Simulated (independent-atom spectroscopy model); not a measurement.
**SmSi₂Ni₂: ion backscattering**

Material: SmSi₂Ni₂, density 7.031 g/cm³ (from a cell in the Crystallography Open Database). Simulated ion backscattering from a thin film (Rutherford cross sections with L'Ecuyer screening, mean atomic weights, no energy loss or resonances); ideal resolution, and atoms about as light as the ion give no peak.

Conditions: 2.3 MeV ⁴He ions, scattering angle 170°.

| energy (keV) | assignment | relative intensity | kinematic factor | cross section (b/sr) |
| --- | --- | --- | --- | --- |
| 1301 | Si | 9.9 | 0.5657 | 0.187 |
| 1754 | Ni | 40.8 | 0.7625 | 0.770 |
| 2069 | Sm | 100.0 | 0.8997 | 3.78 |

Problem. How do the shares of the listed intensity compare with the atomic fractions?

Solution. Sm: 66.4 % of the intensity, 20.0 % of the atoms; Ni: 27.1 % of the intensity, 40.0 % of the atoms; Si: 6.6 % of the intensity, 40.0 % of the atoms. The Rutherford cross section grows roughly as Z².
